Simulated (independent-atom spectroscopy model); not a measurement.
## X-ray reflectivity of WS₂ / BN / CdTe / GaAs

Simulated: specular X-ray reflectivity by Parratt recursion with Névot-Croce roughness and Henke factors; no beam divergence or background; θ is the grazing angle of incidence, not 2θ. Photon energy 10000 eV; layers from the top.

| layer | density (g/cm³) | thickness (nm) | roughness of its top (nm) |
| --- | --- | --- | --- |
| WS₂ | 7.13 | 3.48 | 0.62 |
| BN | 1.79 | 9.53 | 0.43 |
| CdTe | 5.74 | 1.83 | 0.61 |
| GaAs | 5.32 | substrate | 0.41 |

```tsv
θ (°)	log₁₀ R
0.1	-0.02
0.15	-0.04
0.2	-0.11
0.25	-0.40
0.3	-0.68
0.35	-1.01
0.4	-1.50
0.45	-1.88
0.5	-1.82
0.55	-1.77
0.6	-1.90
0.65	-2.21
0.7	-2.73
0.75	-3.19
0.8	-3.08
0.85	-3.03
0.9	-3.23
0.95	-3.71
1	-4.53
1.05	-4.45
1.1	-4.34
1.15	-4.80
1.2	-5.85
1.25	-4.49
1.3	-4.14
1.35	-4.10
1.4	-4.27
1.45	-4.61
1.5	-4.85
1.55	-4.73
1.6	-4.65
1.65	-4.72
1.7	-4.95
1.75	-5.30
1.8	-5.66
1.85	-5.84
1.9	-5.91
1.95	-6.04
2	-6.21
2.05	-6.36
2.1	-6.45
2.15	-6.48
2.2	-6.49
2.25	-6.53
2.3	-6.60
2.35	-6.65
2.4	-6.63
2.45	-6.60
2.5	-6.64
2.55	-6.78
```

The reflectivity stays below one half from 0.25° on. Away from its ends the grid shows 6 minima deeper than 0.02 in log₁₀ R, and log₁₀ R is -6.8 at 2.55°.
